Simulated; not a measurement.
# Reading a calculation: zincblende-structured FrI

Method: r²SCAN, scalar-relativistic; no spin polarisation; PAW, 600 eV, 6×6×6 k-mesh, Gaussian smearing of 0.05 eV. The datasets are the program's generated set soft_2.

This is a trial structure made by placing the elements on a prototype's sites, so it needn't be the stable form.

The relaxed structure (symmetry read at 0.01 Å). The structure is cubic, space group F-43m (No. 216). Conventional cell: a = 8.894 Å, b = 8.894 Å, c = 8.894 Å, α = 90.00°, β = 90.00°, γ = 90.00°. Fr (site symmetry -43m) is surrounded by 4 I at 3.85 Å. I (site symmetry -43m) is surrounded by 4 Fr at 3.85 Å. (Neighbours are counted to 15 % beyond the shortest distance.)

Results at this level of theory:

| Item | Value |
| --- | --- |
| Volume | 87.95 Å³/atom |
| Band gap | 4.00 eV |
| Smallest direct gap | 4.16 eV |
| Bader charges | Fr 0.85; I -0.85 e |
| Formation energy from the elements (0 K, uncorrected) | -1.59 eV/atom |
| Bulk modulus (Birch–Murnaghan) | 5.6 GPa |
| Pressure derivative B0′ | 4.9 |

Formal charges Fr⁺, I⁻ balance and leave closed shells on every ion, so a band insulator is expected, and the gap is 4.00 eV.

Task: What kind of gap is it?

Result: It is indirect: 4.00 eV, against 4.16 eV for the smallest direct gap. Within 0.6 eV of the edges the projected states are 96 % I 5p at the top of the valence band and 90 % Fr 7s at the bottom of the conduction band. Crossing the gap moves an electron from the anion's filled p shell to the metal's empty orbitals, as in ionic insulators.

Bader charges against formal ones: Fr +0.85 (+1), I −0.85 (−1). The cations give up 85 % of the formal charge; Bader charges stay under formal ones because the anions' density reaches into the cations' basins, though a share this high marks a strongly ionic bond.

Task: How stiff is it, in energy terms?

Result: B0·V0 = 5.6 GPa × 87.95 Å³ = 3.09 eV/atom sets the scale: near the minimum ΔE ≈ ½ B0 V0 x², with x = V/V0 − 1, and a pressure of 0.06 GPa squeezes the volume by about 1 %. At the ends of the curve: x = −4.0 % predicts 2.5 meV/atom and the run gives 2.7; x = +7.0 % predicts 7.6 meV/atom and the run gives 6.6. The lopsidedness is anharmonic: atoms resist being pushed together more than being pulled apart.

Semilocal functionals underestimate band gaps, commonly by a third or more. No spin–orbit coupling, a notable omission for heavy elements. The program warned that the potential is rough where the density is thin (voids or gaps), so long spacings are poorly fixed.

Run times: 6 of the runs behind this (r2SCAN single point; inputs of 2 atoms) took 18 to 82 s of wall time each (median 20 s), on 2 threads (processor not recorded). Launch command: `dft run input.yaml --threads 2 --pin off --max-ram 3072MiB --backend cpu --events-out ev --progress --plain --runs-dir out`. The program was a development build.
